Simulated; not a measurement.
SiS2 with an S vacancy: Gradients and hyperfine constants around a point defect

Defect: an S vacancy, cell charge +1, 23 atoms; a supercell of SiS2 (space group P2_1/c) built from a computed structure from the Materials Project (it need not be an observed phase), with the ions relaxed around the defect (PBE).

```
CELL_PARAMETERS angstrom
-1.42981 7.94686 5.70307
4.99417 0.00000 5.70307
6.42398 7.94686 0.00000
ATOMIC_POSITIONS crystal
Si 0.45396 0.15096 0.90464
Si 0.92521 0.68319 0.44533
Si 0.43032 0.46334 0.43001
Si 0.93281 0.97135 0.92748
Si 0.07304 0.31706 0.56270
Si 0.56914 0.82376 0.03830
Si 0.06146 0.04015 0.08188
Si 0.56913 0.53954 0.57183
S 0.95184 0.55943 0.66276
S 0.14427 0.82226 0.96251
S 0.66166 0.34464 0.42840
S 0.04534 0.44131 0.34577
S 0.57085 0.90686 0.80875
S 0.33761 0.65750 0.57351
S 0.85230 0.19291 0.04363
S 0.20913 0.26987 0.96930
S 0.68394 0.79247 0.47109
S 0.95951 0.05700 0.69023
S 0.42184 0.60071 0.19889
S 0.31561 0.21013 0.53167
S 0.77759 0.74547 0.07015
S 0.56943 0.39924 0.80570
S 0.03590 0.94459 0.32035
```

Sites (sets of like atoms) are named by element and the number of their first atom in this list.

The vacancy sits at fractional position (0.4481, 0.0663, 0.1551).

Method: Kohn–Sham DFT, r2SCAN, plane waves and PAW, scalar-relativistic, collinear spin, 500 eV cutoff, Γ-centred 3×3×3 k-points, Fermi–Dirac smearing 0.01 eV, cell charge +1. Start moments as typed (μB): 0.5 0 0 0 0 0.5 0 0 0 0 0 0 0 0 0 0 0 0 0 0 0 0 0 by atom.

C_Q = eQV_zz/h, which is 24.18 MHz for Q = 1 b and V_zz = 10²¹ V/m²; η = (V_xx − V_yy)/V_zz.

Moments used: Q(33S) = -69.40 mb. A dash for C_Q marks nuclei without such a moment.

A_iso = (2μ₀/3) g_e μB g_N μN ρ_s(0)/(2S h), the Fermi-contact part, from the all-electron spin density at the nucleus; none is given for heavy atoms that carry spin.

The last gradient column comes from a run on the pure host: its own cell of 12 atoms at the same lattice, r2SCAN, 5×4×5 k-points, ions relaxed with PBE. Small differences can come from the two k-meshes. The host run has forces up to 0.3 eV/Å, so its positions are off equilibrium and its gradients hang on them.

(1) What gradients do the nuclei at and around the defect feel?

## Answers

(1) The cell carries 1 unpaired electron (S = 1/2).

```json
{"site": "Si6", "atoms alike": "1", "distance (Å)": "2.24", "V_zz (10²¹ V/m²)": "3.11", "η": "0.30", "C_Q (MHz)": "–", "V_zz (η) in the pure host": "0.76 (0.60)", "m (μB)": "0.05", "A_iso (MHz)": "-73.0 (29Si)"}
{"site": "Si1", "atoms alike": "1", "distance (Å)": "2.34", "V_zz (10²¹ V/m²)": "3.74", "η": "0.17", "C_Q (MHz)": "–", "V_zz (η) in the pure host": "0.76 (0.60)", "m (μB)": "0.06", "A_iso (MHz)": "-82.6 (29Si)"}
{"site": "S22", "atoms alike": "1", "distance (Å)": "3.25", "V_zz (10²¹ V/m²)": "-16.02", "η": "0.69", "C_Q (MHz)": "26.9", "V_zz (η) in the pure host": "-13.97 (0.73)", "m (μB)": "0.01", "A_iso (MHz)": "12.7 (33S)"}
{"site": "S21", "atoms alike": "1", "distance (Å)": "3.26", "V_zz (10²¹ V/m²)": "-12.71", "η": "0.89", "C_Q (MHz)": "21.3", "V_zz (η) in the pure host": "-13.97 (0.73)", "m (μB)": "0.05", "A_iso (MHz)": "5.8 (33S)"}
{"site": "S16", "atoms alike": "1", "distance (Å)": "3.39", "V_zz (10²¹ V/m²)": "-10.72", "η": "0.99", "C_Q (MHz)": "18.0", "V_zz (η) in the pure host": "-13.97 (0.73)", "m (μB)": "0.06", "A_iso (MHz)": "9.5 (33S)"}
{"site": "S19", "atoms alike": "1", "distance (Å)": "3.45", "V_zz (10²¹ V/m²)": "12.31", "η": "0.91", "C_Q (MHz)": "-20.7", "V_zz (η) in the pure host": "-13.97 (0.73)", "m (μB)": "0.04", "A_iso (MHz)": "6.2 (33S)"}
{"site": "S13", "atoms alike": "1", "distance (Å)": "3.66", "V_zz (10²¹ V/m²)": "-15.35", "η": "0.18", "C_Q (MHz)": "25.8", "V_zz (η) in the pure host": "-13.29 (0.62)", "m (μB)": "0.12", "A_iso (MHz)": "1.6 (33S)"}
{"site": "S23", "atoms alike": "1", "distance (Å)": "3.77", "V_zz (10²¹ V/m²)": "-14.17", "η": "0.66", "C_Q (MHz)": "23.8", "V_zz (η) in the pure host": "-13.97 (0.73)", "m (μB)": "0.00", "A_iso (MHz)": "1.5 (33S)"}
{"site": "S20", "atoms alike": "1", "distance (Å)": "3.85", "V_zz (10²¹ V/m²)": "-13.79", "η": "0.71", "C_Q (MHz)": "23.1", "V_zz (η) in the pure host": "-13.97 (0.73)", "m (μB)": "0.00", "A_iso (MHz)": "0.8 (33S)"}
{"site": "S15", "atoms alike": "1", "distance (Å)": "3.87", "V_zz (10²¹ V/m²)": "-13.23", "η": "0.61", "C_Q (MHz)": "22.2", "V_zz (η) in the pure host": "-13.29 (0.62)", "m (μB)": "0.01", "A_iso (MHz)": "1.8 (33S)"}
{"site": "S14", "atoms alike": "1", "distance (Å)": "3.92", "V_zz (10²¹ V/m²)": "-13.27", "η": "0.66", "C_Q (MHz)": "22.3", "V_zz (η) in the pure host": "-13.29 (0.62)", "m (μB)": "0.01", "A_iso (MHz)": "1.8 (33S)"}
{"site": "Si4", "atoms alike": "1", "distance (Å)": "4.00", "V_zz (10²¹ V/m²)": "-1.52", "η": "0.90", "C_Q (MHz)": "–", "V_zz (η) in the pure host": "0.76 (0.60)", "m (μB)": "0.00", "A_iso (MHz)": "1.3 (29Si)"}
{"site": "Si2", "atoms alike": "1", "distance (Å)": "5.53", "V_zz (10²¹ V/m²)": "0.77", "η": "0.57", "C_Q (MHz)": "–", "V_zz (η) in the pure host": "0.76 (0.60)", "m (μB)": "0.00", "A_iso (MHz)": "1.7 (29Si)"}
{"site": "S9", "atoms alike": "1", "distance (Å)": "5.86", "V_zz (10²¹ V/m²)": "-13.11", "η": "0.61", "C_Q (MHz)": "22.0", "V_zz (η) in the pure host": "-13.29 (0.62)", "m (μB)": "0.00", "A_iso (MHz)": "0.4 (33S)"}
```

The nearest sites are listed, then the nearest (where missing) and the farthest of each element: 14 of 23 sites, with |V_zz| up to 14.48 on the others.

Against the pure host, among the host's own atoms, the gradient tensor moves most on S13 at 3.66 Å, by 6.51 along its most changed direction (V_zz from -13.29 to -15.35); on S9, the farthest listed (5.86 Å), it moves by 0.69. On Si6, S19 and Si4 the largest value lies along another axis than in the host, so the two V_zz can't be compared directly.

The defect repeats with the cell of 23 atoms, so it feels its images. Si2 and S9 lie about as near to a second image as to the first, so V_zz and η there (zeros too) aren't those beside a lone defect. A uniform background compensates the cell's charge. The program didn't check the stability of this electronic state in full, so a lower one may lie near. With a gap of 0.7 eV on this mesh, small gradients can still move by 0.1 × 10²¹ V/m² or more as the k-mesh gets denser. Where η is near 1 the sign of V_zz means little. At these positions the forces reach 0.4 eV/Å with r2SCAN. Semilocal functionals spread defect spins too far and underestimate core polarisation.

Of two timed runs behind this (inputs of 12 to 23 atoms), the shorter needed 1.7 min of wall time and the longer 2.9 min, on 1 to 4 threads of Arm Neoverse V1 or Arm Neoverse V2. Launch command of the longer: `dft run input.yaml --threads 4 --pin off --max-ram 8192MiB --backend cpu --events-out ev --progress --plain --runs-dir out`. The machines were shared, so the times are rough. The program was a development build.
